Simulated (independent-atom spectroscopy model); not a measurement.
# X-ray reflectivity of V / Rh / Si

Model calculation of the specular X-ray reflectivity by Parratt recursion with Névot-Croce roughness and Henke factors; no beam divergence or background; θ is the grazing angle of incidence, not 2θ. Photon energy 17479.3 eV; layers from the top.

```csv
layer,density (g/cm³),thickness (nm),roughness of its top (nm)
V,5.69,44.7,0.32
Rh,11.88,10.6,0.86
Si,2.33,substrate,0.62
```

```tsv
θ (°)	log₁₀ R
0.06	-0.01
0.07	-0.01
0.08	-0.01
0.09	-0.01
0.1	-0.02
0.11	-0.02
0.12	-0.03
0.13	-0.03
0.14	-0.05
0.15	-0.10
0.16	-0.44
0.17	-0.54
0.18	-0.27
0.19	-0.38
0.2	-0.47
0.21	-0.32
0.22	-0.71
0.23	-0.61
0.24	-0.68
0.25	-1.50
0.26	-1.27
0.27	-1.48
0.28	-2.87
0.29	-1.88
0.3	-2.79
0.31	-1.99
0.32	-1.59
0.33	-2.03
0.34	-2.23
0.35	-1.66
0.36	-1.82
0.37	-2.69
0.38	-2.15
0.39	-2.00
0.4	-2.64
0.41	-3.25
0.42	-2.49
0.43	-2.86
0.44	-3.46
0.45	-2.69
```

The reflectivity stays below one half from 0.19° on. Away from its ends the grid shows 10 minima deeper than 0.02 in log₁₀ R, and log₁₀ R is -2.7 at 0.45°. Above the critical angle this step would barely resolve the fastest fringes.
